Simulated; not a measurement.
RaS in the WC-type structure

The computed numbers are results of r²SCAN, scalar-relativistic (no spin polarisation) in a plane-wave PAW code at 600 eV, 6×6×6 k-mesh, Gaussian smearing of 0.05 eV. The datasets are the program's generated set soft_2.

```
Ra S
1.0
     4.48427    0.00000    0.00000
    -2.24213    3.88349    0.00000
     0.00000    0.00000    4.09498
Ra S
1 1
Direct
  0.00000 0.00000 0.00000
  0.66667 0.33333 0.50000
```

This is a trial structure: the heavier alkaline earths' oxides and chalcogenides take the rock-salt structure.

Path: Γ–M–K–Γ–A–L–H–A | L–M | H–K, with Γ = (0.000, 0.000, 0.000), M = (0.500, 0.000, 0.000), K = (0.333, 0.333, 0.000), A = (0.000, 0.000, 0.500), L = (0.500, 0.000, 0.500), H = (0.333, 0.333, 0.500) in reciprocal vectors of the calculation's cell.

Question: Is it a metal or an insulator, and if it has a gap, where are the band edges on this path?

Answer: An insulator with a gap of 2.44 eV on the path, the valence band topping at Γ and the conduction band bottoming at Γ; the smallest direct gap is 2.44 eV.

Bands as a text map, energy in eV from the Fermi level (dashes), each leg drawn with the same width:
```
  3.71 |            ***   *      *  *****             ****               **
  3.43 |    *          ** *       ***            **      *         **      
  3.14 |   *             *      * *  *        ***  *                 **    
  2.86 |              *          *        ****      *   * ****         ****
  2.57 |  *          * *   *          *  *           * *      *            
  2.29 |           **   **     **      **             *        *           
  2.00 |**  *     *       * ***                                            
  1.71 |  ** *****         *   *                                ***        
  1.43 | *                  * *                                            
  1.14 |*                    *                                             
  0.86 |                                                                   
  0.57 |                                                                   
  0.29 |                                                                   
  0.00 |-------------------------------------------------------------------
 -0.29 |                                                                   
 -0.57 |                                                                   
 -0.86 |                                                                   
 -1.14 |**                  **                                             
 -1.43 |  **              **  *                *****               **      
 -1.71 |   *********    ****                  *     ***        ****  *     
 -2.00 |***    *********    *************   **         ***  *******   *****
 -2.29 |  *                *    *       ****    ****  *   ****     ******  
 -2.57 |   *              *               ******    **    **           **  
 -2.86 |    **     *******       *      **    **    ***     ***      **  **
 -3.14 |      *****               *    *        ****   *       ******      
 -3.43 |                           * **                 *                  
 -3.71 |                            *                    *                 
 -4.00 |                                                                   
        Γ      M      K      Γ      A      L      H      AL       MH      K
```

Formal charges Ra²⁺, S²⁻ balance and leave closed shells on every ion, so a band insulator is expected, and the gap is 2.44 eV.

Semilocal functionals underestimate band gaps, commonly by a third or more. Spin–orbit coupling, which matters for such heavy elements, is left out.

A run of the r2SCAN single point behind this (2 atoms in its input) needed 62 s on 2 threads of Arm Neoverse N1. Launch command: `dft run input.yaml --threads 2 --pin off --max-ram 3072MiB --backend cpu --events-out ev --progress --plain --runs-dir out`. The host was shared with other jobs. The program was a development build.
